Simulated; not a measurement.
SnO₂ (rutile, P4_2/mnm) at seven volumes, plane-wave PAW LDA, shape and atoms relaxed at each. One row is withheld.

| V (Å³/atom) | P (GPa) | gap on the k-mesh (eV) |
|---|---|---|
| 10.775 | 24.32 | 2.30 |
| 11.130 | 14.75 | 1.90 |
| 11.486 | ? | ? |
| 11.841 | 0.00 | 1.18 |
| 12.196 | -5.56 | 0.88 |
| 12.551 | -10.11 | 0.61 |
| 12.906 | -13.77 | 0.38 |

Q: Fit the shown pressures and predict the withheld one.

A: Third-order Birch–Murnaghan: P = (3/2)B₀(x^(7/2) − x^(5/2))[1 + (3/4)(B′ − 4)(x − 1)] with x = (V₀/V)^(2/3). Least squares on the six rows gives V₀ = 11.840 Å³/atom, B₀ = 201.4 GPa, B′ = 5.28. At V = 11.486, x = 1.0204 and P = 6.62 GPa. The run itself gave 6.71 GPa.

Q: Do the same for the gap.

A: A parabola in y = ln(V/V₀) gives E_g = 1.18 + (-10.6)y + (14)y² eV; at y = -0.0304 that is 1.52 eV. The run gave 1.52 eV.

The cell was relaxed with LDA under the symmetry of its start. Scalar-relativistic: spin–orbit coupling is off unless named, which matters more the heavier the elements.

Potentials: the earlier of the program's two PAW sets. The files were generated under PBE; for other functionals the program regenerates the frozen cores, and for LDA and PBEsol the local potential too.
